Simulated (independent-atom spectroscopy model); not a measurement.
## X-ray reflectivity of HfN / Hf / Ag / BN / SiO₂

Calculated: specular X-ray reflectivity by Parratt recursion with Névot-Croce roughness and Henke factors; no beam divergence or background; θ is the grazing angle of incidence, not 2θ. Photon energy 6930.3 eV; layers from the top.

```
layer  density (g/cm³)  thickness (nm)  roughness of its top (nm)
  HfN             12.8            14.4                       0.59
   Hf            12.09            2.57                       0.69
   Ag              9.9            5.56                        0.5
   BN             1.88            4.69                        0.7
 SiO₂              2.2       substrate                       0.68
```

(θ (°), log₁₀ R): (0.090, -0.01), (0.130, -0.02), (0.170, -0.03), (0.210, -0.04), (0.250, -0.04), (0.290, -0.05), (0.330, -0.06), (0.370, -0.08), (0.410, -0.10), (0.450, -0.13), (0.490, -0.19), (0.530, -0.36), (0.570, -0.79), (0.610, -0.91), (0.650, -1.20), (0.690, -1.66), (0.730, -1.44), (0.770, -1.42), (0.810, -1.75), (0.850, -2.41), (0.890, -2.18), (0.930, -1.93), (0.970, -2.02), (1.010, -2.42), (1.050, -2.90), (1.090, -2.60), (1.130, -2.41), (1.170, -2.50), (1.210, -2.89), (1.250, -3.46), (1.290, -3.11), (1.330, -2.83), (1.370, -2.84), (1.410, -3.12), (1.450, -3.70), (1.490, -3.73), (1.530, -3.36), (1.570, -3.29), (1.610, -3.49), (1.650, -3.95), (1.690, -4.09), (1.730, -3.74), (1.770, -3.63), (1.810, -3.78), (1.850, -4.21), (1.890, -4.74), (1.930, -4.31), (1.970, -4.04), (2.010, -4.04), (2.050, -4.26)

The reflectivity stays below one half from 0.53° on. Away from its ends the grid shows 7 minima deeper than 0.02 in log₁₀ R, and log₁₀ R is -4.3 at 2.05°.
